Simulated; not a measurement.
fluorite-structured RaH2

Level of theory: DFT, PBE, scalar-relativistic, no spin polarisation; plane waves to 600 eV with PAW datasets, Γ-centred 10×10×10 mesh, 0.05 eV Gaussian smearing. The datasets are the program's generated set soft_2.

```
Ra H
1.0
     0.00000    3.27608    3.27608
     3.27608    0.00000    3.27608
     3.27608    3.27608    0.00000
Ra H
1 2
Direct
  0.00000 0.00000 0.00000
  0.25000 0.25000 0.25000
  0.75000 0.75000 0.75000
```

This is a trial structure made by placing the elements on a prototype's sites, so it needn't be the stable form.

Cell and atoms are those of this level's equilibrium.

The cell has space group Fm-3m (read at 0.01 Å). In it the stress is -0.01, -0.01, -0.01, 0.00, 0.00, 0.00 GPa and the largest force component 0.000 eV/Å. Each change below starts from this cell, without further relaxation. Stress is in GPa, positive in compression, in the order xx, yy, zz, yz, xz, xy; energies are counted from the cell above.

**Question.** What happens when atom 2 (H) is moved by 0.08 Å along x?

**Answer.** The energy changes by 4.5 meV per cell, and the force on it along the shift is -0.113 eV/Å (−F/u = 1.41 eV/Å²). Stress: 0.00, 0.01, 0.01, -0.27, 0.00, 0.00.
```tsv
atom	Fx (eV/Å)	Fy	Fz
Ra1	0.071	0.000	0.000
H2	-0.113	0.000	0.000
H3	0.042	0.000	0.000
```
In a harmonic crystal the energy would rise by −½F·u = ½ × 1.41 × 0.08² eV = 4.5 meV, which matches.

**Question.** What happens when atom 3 (H) is moved by 0.05 Å along y?

**Answer.** The energy changes by 1.8 meV per cell, and the force on it along the shift is -0.070 eV/Å (−F/u = 1.41 eV/Å²). Stress: 0.00, -0.01, 0.00, 0.00, 0.17, 0.00.
```tsv
atom	Fx (eV/Å)	Fy	Fz
Ra1	0.000	0.044	0.000
H2	0.000	0.026	0.000
H3	0.000	-0.070	0.000
```
In a harmonic crystal the energy would rise by −½F·u = ½ × 1.41 × 0.05² eV = 1.8 meV, which matches.

**Question.** A single strain component, atoms carried along, gave the stress -0.30, -0.89, -0.30, 0.00, 0.00, 0.00. Which component, and about how large?

**Answer.** An engineering strain of 2 % in yy; the energy changes by 4.0 meV per cell.

**Question.** A single strain component, atoms carried along, gave the stress -0.43, -1.32, -0.43, 0.00, 0.00, 0.00. Which component, and about how large?

**Answer.** An engineering strain of 3 % in yy; the energy changes by 8.8 meV per cell.

**Question.** All atoms and the cell are disturbed at random:
```xyz
3
Lattice="0.0097 3.3050 3.3383 3.2990 0.0039 3.3441 3.2842 3.2961 0.0186" Properties=species:S:1:pos:R:3 pbc="T T T"
Ra   -0.0155    0.0681   -0.0138
H     1.6528    1.6466    1.6738
H     4.9556    4.8901    5.0410
```
Give the energy change, the stress and the forces.

**Answer.** 16.4 meV per cell; stress -0.41, -0.54, -0.80, -0.10, -0.31, 0.05 GPa. The gap on the mesh goes from 1.63 eV to 1.65 eV.
```tsv
atom	Fx (eV/Å)	Fy	Fz
Ra1	0.028	-0.164	0.031
H2	-0.019	0.020	-0.004
H3	-0.008	0.144	-0.027
```

**Question.** All atoms and the cell are disturbed at random:
```
CELL_PARAMETERS angstrom
0.01343 3.32936 3.29215
3.28116 0.03316 3.27241
3.29333 3.32179 0.02100
ATOMIC_POSITIONS crystal
Ra 0.00033 0.02223 0.98298
H 0.28568 0.18832 0.25478
H 0.71399 0.78944 0.76224
```
Give the energy change, the stress and the forces.

**Answer.** 83.5 meV per cell; stress 0.03, -0.24, 0.08, 0.73, -0.66, 0.02 GPa. The gap on the mesh goes from 1.63 eV to 1.61 eV.
| atom | Fx (eV/Å) | Fy | Fz |
| --- | --- | --- | --- |
| Ra1 | 0.026 | 0.049 | -0.115 |
| H2 | 0.275 | -0.197 | 0.077 |
| H3 | -0.301 | 0.147 | 0.038 |

Kohn–Sham gaps of semilocal functionals lie under measured ones, often by a third or more. No spin–orbit coupling, a notable omission for heavy elements.

Time and hardware: 7 timed runs behind this (PBE single point; inputs of 3 atoms) took 7.5 to 72 s of wall time each (median 24 s), on 2 threads (processor not recorded). The program was a development build.
